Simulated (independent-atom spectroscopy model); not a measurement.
# X-ray reflectivity of NbN / Si

Model calculation of the specular X-ray reflectivity by Parratt recursion with Névot-Croce roughness and Henke factors; no beam divergence or background; θ is the grazing angle of incidence, not 2θ. Photon energy 8047.8 eV; layers from the top.

| layer | density (g/cm³) | thickness (nm) | roughness of its top (nm) |
| --- | --- | --- | --- |
| NbN | 8.39 | 3.61 | 0.77 |
| Si | 2.33 | substrate | 0.11 |

(θ (°), log₁₀ R): (0.100, -0.01), (0.150, -0.02), (0.200, -0.04), (0.250, -0.28), (0.300, -0.48), (0.350, -0.64), (0.400, -0.79), (0.450, -0.94), (0.500, -1.09), (0.550, -1.23), (0.600, -1.38), (0.650, -1.53), (0.700, -1.69), (0.750, -1.85), (0.800, -2.02), (0.850, -2.20), (0.900, -2.39), (0.950, -2.60), (1.000, -2.83), (1.050, -3.07), (1.100, -3.35), (1.150, -3.66), (1.200, -3.99), (1.250, -4.24), (1.300, -4.28), (1.350, -4.18), (1.400, -4.06), (1.450, -3.97), (1.500, -3.91), (1.550, -3.88), (1.600, -3.88), (1.650, -3.89), (1.700, -3.91), (1.750, -3.95), (1.800, -4.00), (1.850, -4.06), (1.900, -4.12), (1.950, -4.19), (2.000, -4.26), (2.050, -4.34), (2.100, -4.41), (2.150, -4.48), (2.200, -4.55), (2.250, -4.60), (2.300, -4.66), (2.350, -4.70), (2.400, -4.75), (2.450, -4.78), (2.500, -4.81), (2.550, -4.85), (2.600, -4.87), (2.650, -4.90), (2.700, -4.93), (2.750, -4.96), (2.800, -4.99), (2.850, -5.03), (2.900, -5.06), (2.950, -5.09), (3.000, -5.12), (3.050, -5.16)

The reflectivity stays below one half from 0.3° on. Away from its ends the grid shows 1 minimum deeper than 0.02 in log₁₀ R, and log₁₀ R is -5.2 at 3.05°.
